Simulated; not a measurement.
Ga$_{2}$O$_{3}$:
```cif
data_Ga8O12
_chemical_formula_sum 'Ga8 O12'
_space_group_name_H-M_alt 'Cc'
_space_group_IT_number 9
_space_group_name_Hall 'C -2yc'
_cell_length_a 10.06834
_cell_length_b 5.74781
_cell_length_c 5.95159
_cell_angle_alpha 90.000
_cell_angle_beta 122.292
_cell_angle_gamma 90.000
loop_
_space_group_symop_operation_xyz
  'x, y, z'
  'x, -y, z+1/2'
  'x+1/2, y+1/2, z'
  'x+1/2, -y+1/2, z+1/2'
loop_
_atom_site_label
_atom_site_type_symbol
_atom_site_symmetry_multiplicity
_atom_site_Wyckoff_symbol
_atom_site_fract_x
_atom_site_fract_y
_atom_site_fract_z
_atom_site_occupancy
Ga1 Ga 4 a 0.08435 0.08999 0.51407 1
Ga2 Ga 4 a 0.24423 0.43722 0.00470 1
O1 O 4 a 0.16844 0.13228 0.88423 1
O2 O 4 a 0.37440 0.49382 0.37129 1
O3 O 4 a 0.08706 0.35292 0.35076 1
```
(The calculation used a cell of 10 atoms; values per cell refer to that cell.)

Relaxed at zero pressure with DFT-PBE with PAW potentials.

Problem. The volume is raised by 9 % and shape and atoms relax at that volume. What pressure results, and how do the axes share the change?

Solution. -5.8 GPa; a 4.1 %, b 1.7 %, c 2.3 %; the energy rises by 24 meV/atom.

Problem. The gap sampled on the k-mesh is 2.05 eV before. And after?

Solution. 1.70 eV.

Problem. Give the new structure.

Solution. 
Space group Cc (No. 9); a = 10.4836 Å, b = 5.8441 Å, c = 6.0887 Å, α = 90.00°, β = 121.71°, γ = 90.00°

| atom | site | symmetry | x | y | z |
|---|---|---|---|---|---|
| Ga | 4a | 1 | 0.0815 | 0.0830 | 0.5178 |
| Ga | 4a | 1 | 0.2463 | 0.4447 | 0.0001 |
| O | 4a | 1 | 0.1561 | 0.1452 | 0.8784 |
| O | 4a | 1 | 0.3726 | 0.5040 | 0.3628 |
| O | 4a | 1 | 0.1020 | 0.3365 | 0.3659 |

The phase is kept; no other phase was compared at this pressure.

The start of the workflow was typed in or built on a structure type; neither database checked (COD, Materials Project) lists it. It is not the phase usual at ambient conditions (β-Ga$_{2}$O$_{3}$, space group No. 12). The cell was relaxed with PBE under the symmetry of its start; its stability against distortions is not shown here. The volume moved by 16 % from the start of the relaxation. Scalar-relativistic: spin–orbit coupling is off unless named, which matters more the heavier the elements.

Potentials: the earlier of the program's two PAW sets.
